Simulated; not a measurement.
A distorted cell of Ba (bcc, W type):

```yaml
crystal:
  lattice:
    - [-2.57186, 2.57186, 2.57186]
    - [2.57186, -2.57186, 2.57186]
    - [2.57186, 2.57186, -2.57186]
  atoms:
    - { symbol: Ba, position: [0.00000, 0.00000, 0.00000] }
```

Level of theory: PBE (plane waves to 420 eV, PAW, scalar-relativistic). k mesh 13×13×13 (Γ-centred), Fermi-Dirac smearing 0.05 eV. The energy includes the smearing's −TS. Compression counts positive. Ba was relaxed with its symmetry unable to fall. The relaxation of Ba began in Cmcm and ended in this group.

Question: What is the stress tensor (GPa)?

Answer: 
```
   -0.6      0.0      0.0
    0.0     -0.6      0.0
    0.0      0.0     -0.6
```
The pressure, a third of the trace, is -0.6 GPa.

Question: It is the relaxed cell scaled evenly to V/V₀ = 1.075, atoms relaxed where free. What is its energy relative to the relaxed cell?

Answer: 9 meV/atom.

(A scan under strain: stresses follow from slopes of the energy per volume, elastic moduli from its curvatures.)
